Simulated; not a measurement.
## From formation energies to a reaction energy: Sn4F

These are results of an electronic-structure code, DFT PBE, scalar-relativistic, plane waves, PAW, not measurements. All cells share a 420 eV cutoff and Γ-centred k meshes spaced at most about 0.3 Å⁻¹ (about 0.25 or finer for metals, 2π included). No spin polarisation.

The zero of energy is the elements' standard structures at the same level (F₂ as a molecule); no fitted shifts are applied. The references include grey tin.

Temperature and zero-point effects are left out.

A trial structure of Sn4F (reached from: Hg4Pt type (Im-3m); relaxed: space group Im-3m (No. 229), a = 6.375 Å) has a formation energy of -0.298 eV/atom. At its composition the lowest mixture among the elements and 4 reference phases computed alike (others may be missing) consists of these:

```csv
phase,source,ΔE_f (eV/atom)
Sn (solid),element,0.000
SnF2 (P2_12_12_1),COD,-2.266
```

Question: Write the balanced decomposition and find its energy per atom, per formula unit and per mole of formula units.

Answer: Balancing Sn and F gives 2 Sn4F → 7 Sn + SnF2. The left side holds 10 atoms, and the products take 7/10 (Sn) and 3/10 (SnF2) of them. The mixture therefore lies at 7/10 × (0.000) + 3/10 × (-2.266) = -0.680 eV/atom. The reaction energy is -0.680 − (-0.298) = -0.382 eV/atom. Times 5 atoms that is -1.910 eV per Sn4F, and times 96.485 it is -184 kJ per mole of Sn4F. Decomposition is downhill, so the trial structure is unstable against this mixture.
